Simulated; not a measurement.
**Notes on YSi$_{2}$**

```xyz
3
Lattice="3.8313 0.0000 0.0000 -1.9157 3.3180 0.0000 0.0000 0.0000 4.1415" Properties=species:S:1:pos:R:3 pbc="T T T"
Y     0.0000    0.0000    0.0000
Si   -0.0002    2.2121    2.0707
Si    1.9155    1.1059    2.0707
```

The numbers come from plane-wave PAW DFT: PBE, no spin polarisation, 420 eV, 10×10×8 Γ-centred k points, fermi-dirac occupations (width 0.1 eV). Nothing was relaxed.

- Stress: The pressure is 12.4 GPa (compression positive), so with the atoms held at these fractions the cell would first expand. The principal stresses 1.0, 18.0, 18.0 GPa differ, so its shape would change too.
- Electronic structure: It is a metal, with about 1.8 states/eV a cell as the mean within 0.25 eV of the Fermi level, mostly Y d (39 %), Si p (38 %) and Si s (13 %).
- Charges: Bader charges in e: Y +1.46, Si -0.73. In the mean Y gives up most and Si takes most.
- Formation energy: -0.42 eV an atom against the elements' usual phases (free molecules for gases, crystals otherwise, with no correction for O₂ or N₂), so it is bound against them; other compounds may still compete. Relaxing would lower it.

Caveats: atoms or cell far from equilibrium.

Timing: the run behind this (3 atoms in its input) needed 20 s on one thread (processor not recorded). The program was a development build.
